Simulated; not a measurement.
Below is a relaxed structure of AlSiMo. The cell was found from a structure generator's guess, not taken from experiment.

The calculation used DFT PBE, scalar-relativistic, plane waves, PAW. Cutoff 420 eV, Γ-centred mesh, Gaussian smearing, no spin polarisation.

```cif
data_structure
_symmetry_space_group_name_H-M 'P 1'
_symmetry_Int_Tables_number 1
_cell_length_a 5.0424
_cell_length_b 4.0757
_cell_length_c 5.3124
_cell_angle_alpha 90.000
_cell_angle_beta 90.000
_cell_angle_gamma 90.000
_cell_volume 109.18
loop_
_atom_site_label
_atom_site_type_symbol
_atom_site_fract_x
_atom_site_fract_y
_atom_site_fract_z
_atom_site_occupancy
Al1 Al 0.75000 0.50000 0.62452 1
Al2 Al 0.25000 0.50000 0.37548 1
Si1 Si 0.50000 0.00000 0.00000 1
Si2 Si 0.00000 0.00000 0.00000 1
Mo1 Mo 0.75000 0.50000 0.12994 1
Mo2 Mo 0.25000 0.50000 0.87006 1
```

Energies over the elements count from the elements' standard structures at the same level, with no fitted energy shifts.

(1) What space group does it have?

(2) How far does it lie from the elements in energy?

(3) Is it a metal?

Answers

(1) Pmma (No. 51). Conventional cell: a = 5.042 Å, b = 4.076 Å, c = 5.312 Å. Al is surrounded by 4 Mo at 2.63–2.84 Å, 2 Al at 2.85 Å and 4 Si at 3.12 Å; around Si lie 4 Mo at 2.49 Å, 2 Si at 2.52 Å and 4 Al at 3.12 Å; around Mo lie 4 Si at 2.49 Å, 4 Al at 2.63–2.84 Å and 2 Mo at 2.87 Å.

(2) +0.07 eV/atom. A positive value: parting into the elements would lower its energy.

(3) Yes, bands cross the Fermi level on the 8×10×8 mesh.

The last run used an 8×10×8 mesh (in the run's order of axes) for its 6-atom cell and Gaussian smearing of 0.10 eV. This cell was reached by moving the atoms of another relaxed cell at random and relaxing again, last within the group found; it had no such test of its own.

Wall-clock times with 6 atoms in the input, where recorded: PBE single point (2 runs), 1.4 to 5.6 s each; PBE cell relaxation, 43 s. They ran on one thread of AMD EPYC 9R45 (Zen 5). Launch command: `dft run input.yaml --threads 1 --pin off --max-ram 2560MiB --backend cpu --events-out ev --progress --plain --runs-dir out`. Each time covers all that its run computed. The hosts were shared, and the program was a development build.
